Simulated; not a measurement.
EuZn:
```xyz
4
Lattice="3.7234 0.0000 0.0000 0.0000 3.7234 0.0000 0.0000 0.0000 7.4537" Properties=species:S:1:pos:R:3 pbc="T T T"
Eu     0.0000     0.0000     0.0000
Zn     1.8617     1.8617     1.8634
Eu     0.0000     0.0000     3.7268
Zn     1.8617     1.8617     5.5902
```
The run started spin-polarised and ended antiferromagnetic, with Eu layers alternating along c.

Relaxed with r²SCAN.

### Question
Which orbitals make up the states near the Fermi level in plane-wave PAW r²SCAN?

### Answer
Within 0.5 eV of the Fermi level: Eu 4f 81 %, Eu 5d 13 %. Projections are on Löwdin-orthogonalised atomic valence shells; empty p or d shells of many metals are not among them.

### Question
Tabulate the density of states.

### Answer
States/eV per cell of 4 atoms, in 0.25 eV bins, energy from the Fermi level.

```
E (eV)  total  Zn 3d  Eu 5d  Eu 4f
------  -----  -----  -----  -----
-7.50    0.00   0.00   0.00   0.00
-7.25   75.11  74.37   0.51   0.04
-7.00    4.88   4.87   0.01   0.00
-6.75    0.02   0.00   0.00   0.00
-6.50    0.18   0.00   0.00   0.00
-6.25    0.30   0.00   0.01   0.00
-6.00    0.43   0.00   0.02   0.00
-5.75    0.49   0.00   0.03   0.00
-5.50    0.58   0.00   0.05   0.00
-5.25    0.71   0.01   0.08   0.00
-5.00    0.86   0.01   0.13   0.00
-4.75    1.06   0.01   0.21   0.00
-4.50    1.36   0.01   0.33   0.01
-4.25    2.00   0.02   0.61   0.01
-4.00    4.23   0.07   1.76   0.03
-3.75    1.81   0.02   0.95   0.02
-3.50    0.85   0.01   0.47   0.01
-3.25    0.52   0.00   0.29   0.01
-3.00    0.29   0.00   0.17   0.01
-2.75    0.19   0.00   0.11   0.01
-2.50    0.31   0.00   0.16   0.01
-2.25    0.42   0.00   0.21   0.01
-2.00    0.60   0.00   0.29   0.01
-1.75    0.77   0.01   0.37   0.02
-1.50    1.15   0.01   0.63   0.06
-1.25    2.48   0.01   1.50   0.21
-1.00    3.89   0.02   2.16   0.76
-0.75    7.03   0.03   2.31   3.43
-0.50   42.44   0.04   1.20  40.62
-0.25   11.27   0.02   1.59   8.79
0.00     3.19   0.01   1.45   1.08
0.25     2.70   0.02   1.61   0.38
0.50     4.17   0.03   2.71   0.28
0.75     2.86   0.02   1.99   0.13
1.00     2.49   0.02   1.94   0.07
1.25     2.04   0.01   1.59   0.05
1.50     0.71   0.00   0.44   0.03
1.75     1.86   0.01   1.29   0.05
2.00     3.46   0.02   2.31   0.09
2.25     5.09   0.02   3.75   0.10
2.50     5.66   0.02   4.08   0.14
2.75     4.43   0.02   3.19   0.12
3.00     2.75   0.01   1.88   0.08
3.25     3.03   0.01   1.96   0.09
3.50     2.87   0.01   1.80   0.10
3.75     2.25   0.01   1.52   0.10
4.00     3.66   0.02   2.72   0.20
4.25     4.59   0.03   3.29   0.34
4.50     3.10   0.01   1.79   0.43
4.75     2.77   0.01   1.38   0.48
```

Space group Pm-3m (CsCl type). The workflow started from a Materials Project entry (that database holds measured and hypothetical structures alike); the Crystallography Open Database files this formula in space group No. 221, but the cells were not matched. Whether it is the stable phase at ambient conditions was not checked. Symmetry was held in the r²SCAN relaxation, as lowered by the spin order; whether a distortion lowers the energy is not shown. Magnetic state: antiferromagnetic, chosen from 3 collinear starts compared on coarse meshes (ties went to the first, and starts can fall back to one state), not a proven ground state. The 4f shell is in the valence, and the state reached may lie above the lowest one. Other orbital occupations within this spin state were not tried. No Hubbard U is applied. Scalar-relativistic: spin–orbit coupling is off unless named, which matters more the heavier the elements.

Potentials: the later of the program's two PAW sets.
